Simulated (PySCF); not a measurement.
# What different calculations give for CH5Ge2N (SMILES [CH]1=[N][GeH2][GeH2]1)

**Molecular properties.** Dipole moment: 1.54 D (PBE/def2-TZVP, PySCF) [1]. Dipole moment: 1.94 D (ωB97X/def2-TZVP, PySCF) [1]. Highest occupied level: -5.37 eV (PBE/def2-TZVP, PySCF) [1]. Highest occupied level: -8.82 eV (ωB97X/def2-TZVP, PySCF) [1]. Mean static polarisability: 83.7 bohr³ (PBE/def2-TZVP, PySCF) [1]. Mean static polarisability: 80.1 bohr³ (ωB97X/def2-TZVP, PySCF) [1]. Orbital gap: 3.39 eV (PBE/def2-TZVP, PySCF) [1]. Orbital gap: 10.21 eV (ωB97X/def2-TZVP, PySCF) [1].

[1] gas phase, geometry B3LYP-D3(BJ)/def2-SVP.

Each value carries the errors of the level beside it; levels differ from row to row.
